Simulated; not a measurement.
NbAs in space group I4_1md (No. 109; Nb on 4a, As on 4a) at seven volumes, the unnamed program at the LDA level (PAW), shape and atoms relaxed at each. One row is withheld.

```tsv
V (Å³/atom)	P (GPa)
15.315	21.09
15.820	12.93
16.325	?
16.830	0.00
17.335	-5.08
17.840	-9.41
18.345	-13.09
```

Question: Fit the shown pressures and predict the withheld one.

Answer: P = (3/2)B₀(x^(7/2) − x^(5/2))[1 + (3/4)(B′ − 4)(x − 1)] with x = (V₀/V)^(2/3). Least squares on the six rows gives V₀ = 16.830 Å³/atom, B₀ = 183 GPa, B′ = 4.28. At V = 16.325, x = 1.0205 and P = 5.95 GPa. The run itself gave 5.95 GPa.

The LDA relaxation kept the symmetry of its start. No spin polarisation was allowed.

Potentials: the earlier of the program's two PAW sets. The files were generated under PBE; for other functionals the program regenerates the frozen cores, and for LDA and PBEsol the local potential too.
